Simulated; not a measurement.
TaS$_{2}$ (CdI2 type)

```
TaS2
1.0
    3.36719     0.00000     0.00000
   -1.68360     2.91607     0.00000
    0.00000     0.00000     5.95486
Ta S
1 2
Cartesian
  0.00000   0.00000   0.00000
  0.00000   1.94405   1.51874
  1.68360   0.97202   4.43612
```

The slice is a (1 -1 0 0) plane (indices of the conventional cell) through the point (0.000, 0.000, 0.000) (fractional), spanned by u = [110] and v = [001] in vectors of this cell: u (3.37 Å) and v (5.95 Å, at 90° to u). It covers one period; positions are fractions (u, v).

Method: r2SCAN+rVV10 (plane waves to 500 eV, PAW, scalar-relativistic). k mesh 16×16×8. These are valence fields of a PAW run, semicore shells included where kept as valence: close to a nucleus they are smooth pseudo fields. Spin-orbit coupling is left out, though Ta is heavy. TaS2 is run without spin polarisation. TaS2 was relaxed with its symmetry unable to fall. The PAW data are the program's earlier set.

Sketch the valence electron density on this plane as a map.


```
|9999998866554444445566889999|
|9999887755555555555555778899|
|8888776655555555555555667788|
|6666555555555555555555555566|
|4444445555556666665555554444|
|3333444455556666665555444433|
|3333334444555566555544443333|
|2222333344445555554444333322|
|1111222233444444444433222211|
|0011112222333333333322221111|
|0000001111222222222211110000|
|0000001111222222222211110000|
|0000001111222222222211110000|
|0011112222333333333322221111|
|1111222233444444444433222211|
|2222333344445555554444333322|
|3333334444555566555544443333|
|3333444455556666665555444433|
|4444445555556666665555554444|
|6666555555555555555555555566|
|8888776655555555555555667788|
|9999887755555555555555778899|
|9999998866554444445566889999|
|9999998866554444445566889999|
```
Scale: ten equal steps from -1.86 (start of '0') to 0.68 (end of '9'), in the order '0123456789'. Values: log₁₀ of the valence density in e/Å³. The map has 14 points along u (two characters each, u = 0 at the left) and 24 along v (v = 0 in the bottom row). The scale is logarithmic, as a density can span decades between atoms and voids.
